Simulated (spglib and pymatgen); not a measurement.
NbO2: one structure

Consider the following.

```
NbO2
1.0
   -4.88791     4.88791     3.02022
    4.88791    -4.88791     3.02022
    4.88791     4.88791    -3.02022
Nb O
8 16
Direct
  0.10687   0.33708   0.74675
  0.11012   0.35687   0.26979
  0.59033   0.36012   0.25325
  0.08708   0.84033   0.73021
  0.64313   0.91292   0.75325
  0.63988   0.89313   0.23021
  0.15967   0.88988   0.24675
  0.66292   0.40967   0.76979
  0.00228   0.24693   0.97451
  0.77777   0.25228   0.25535
  0.27242   0.02777   0.02549
  0.99693   0.52242   0.74465
  0.74772   0.00307   0.52549
  0.97223   0.99772   0.24465
  0.47758   0.22223   0.47451
  0.75307   0.72758   0.75535
  0.28467   0.53078   0.55015
  0.48452   0.53467   0.25389
  0.98063   0.73452   0.44985
  0.28078   0.23063   0.74611
  0.46533   0.71922   0.94985
  0.26548   0.71533   0.24611
  0.76937   0.51548   0.05015
  0.46922   0.01937   0.75389
```

Question: Find the space group, the conventional cell and the occupied Wyckoff positions.

Answer: Tetragonal, point group 4/m, Pearson symbol tI48; the primitive cell holds 24 atoms. Sites, in one of the equivalent choices of origin:

Space group I4₁/a, origin choice 1 (No. 88); a = b = 9.776 Å, c = 6.040 Å, α = β = γ = 90.00°

```
atom  site  symmetry       x       y       z
----  ----  --------  ------  ------  ------
Nb     16f         1  0.7417  0.0115  0.0986
O      16f         1  0.1096  0.1351  0.1374
O      16f         1  0.3480  0.1019  0.3674
```

The structure is the DFT-relaxed one (GGA, GGA+U or r2SCAN) of Materials Project entry mp-557057. Worked out with spglib and pymatgen to 0.01 Å.
